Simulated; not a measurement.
TiRh:
Space group P4/mmm (No. 123); a = b = 2.9656 Å, c = 3.4074 Å, α = β = γ = 90.00°

```json
[
 {"atom": "Ti", "site": "1d", "symmetry": "4/mmm", "x": "0.5000", "y": "0.5000", "z": "0.5000"},
 {"atom": "Rh", "site": "1a", "symmetry": "4/mmm", "x": "0.0000", "y": "0.0000", "z": "0.0000"}
]
```

Relaxed with PBE.

**Question.** Tabulate the valence density and the electron localisation function along the shortest Ti–Ti contact (2.97 Å), the unnamed program at the PBE level (PAW).

**Answer.** 

| distance from Ti (Å) | density (e/Å³) | ELF |
|---|---|---|
| 0.30 | 8.80 | 0.28 |
| 0.44 | 6.42 | 0.57 |
| 0.59 | 3.60 | 0.63 |
| 0.74 | 1.52 | 0.48 |
| 0.89 | 0.57 | 0.22 |
| 1.04 | 0.30 | 0.10 |
| 1.19 | 0.21 | 0.11 |
| 1.33 | 0.19 | 0.18 |
| 1.48 | 0.18 | 0.23 |
| 1.63 | 0.19 | 0.18 |
| 1.78 | 0.21 | 0.11 |
| 1.93 | 0.30 | 0.10 |
| 2.08 | 0.57 | 0.22 |
| 2.22 | 1.52 | 0.48 |
| 2.37 | 3.60 | 0.63 |
| 2.52 | 6.42 | 0.57 |
| 2.67 | 8.80 | 0.28 |

The density is the valence pseudo-density with augmentation charge, so density and ELF within about 1 Å of a nucleus are not all-electron values.

The workflow started from a Materials Project entry (that database holds measured and hypothetical structures alike); the Crystallography Open Database files this formula in space group No. 123, but the cells were not matched. Its standing as an ambient phase is unchecked. Symmetry was held in the PBE relaxation; of distortions, only those at the zone centre were tested. The run is not spin-polarised. Axis ratios of metals converge slowly with the k-mesh, so a and c are less sure than the volume.

Potentials: the later of the program's two PAW sets.
